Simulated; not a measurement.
Task: Each is relaxed and computed with DFT-PBE with PAW potentials. Which is the only metal?
A) SiC, 6H polytype
B) HfSiO4, I4_1/amd (Hf on 4a, Si on 4b, O on 16h)
C) NbSi2, P6_222 (Nb on 3d, Si on 6j)
D) SiO2, P3_121 (Si on 3a, O on 6c)

Result: C, NbSi2, P6_222 (Nb on 3d, Si on 6j). NbSi2: metal; SiC: gap 2.02 eV (indirect); HfSiO4: gap 5.31 eV (indirect); SiO2: gap 5.68 eV (indirect). All cells were relaxed under the symmetry of their starts (and spin orders); stability against distortions was not tested throughout. Rows with no word on spin ran without spin polarisation. Scalar-relativistic: spin–orbit coupling is off unless named, which matters more the heavier the elements.

Potentials: the later of the program's two PAW sets.
